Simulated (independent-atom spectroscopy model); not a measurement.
**X-ray reflectivity of La₂O₃ / NbN / TiSi₂ / IrO₂ / MgO**

Calculated: specular X-ray reflectivity by Parratt recursion with Névot-Croce roughness and Henke factors; no beam divergence or background; θ is the grazing angle of incidence, not 2θ. Photon energy 17479.3 eV; layers from the top.

```
layer  density (g/cm³)  thickness (nm)  roughness of its top (nm)
La₂O₃             5.68            42.9                       0.14
  NbN             8.05            3.13                       0.57
TiSi₂             3.72            17.1                        0.1
 IrO₂            10.47            17.4                        0.3
  MgO             3.58       substrate                       0.93
```

(θ (°), log₁₀ R): (0.060, -0.01), (0.070, -0.02), (0.080, -0.02), (0.090, -0.03), (0.100, -0.03), (0.110, -0.04), (0.120, -0.05), (0.130, -0.06), (0.140, -0.11), (0.150, -0.39), (0.160, -0.33), (0.170, -1.15), (0.180, -0.45), (0.190, -0.83), (0.200, -1.09), (0.210, -0.77), (0.220, -1.09), (0.230, -2.13), (0.240, -1.02), (0.250, -1.21), (0.260, -1.92), (0.270, -1.63), (0.280, -2.39), (0.290, -1.64), (0.300, -2.53), (0.310, -2.53), (0.320, -1.71), (0.330, -1.65), (0.340, -2.32), (0.350, -1.81), (0.360, -2.09), (0.370, -3.14), (0.380, -2.67), (0.390, -3.89), (0.400, -2.47), (0.410, -2.33), (0.420, -2.58), (0.430, -2.96), (0.440, -2.15), (0.450, -2.28), (0.460, -3.74), (0.470, -2.87), (0.480, -3.20), (0.490, -3.10), (0.500, -2.95), (0.510, -3.57), (0.520, -3.85), (0.530, -2.77), (0.540, -2.70), (0.550, -3.61), (0.560, -2.95), (0.570, -2.86), (0.580, -3.95), (0.590, -3.59), (0.600, -3.51), (0.610, -4.00), (0.620, -3.48), (0.630, -3.34), (0.640, -4.24), (0.650, -3.55)

The reflectivity stays below one half from 0.15° on. Away from its ends the grid shows 18 minima deeper than 0.02 in log₁₀ R, and log₁₀ R is -3.6 at 0.65°. Above the critical angle this step would barely resolve the fastest fringes.
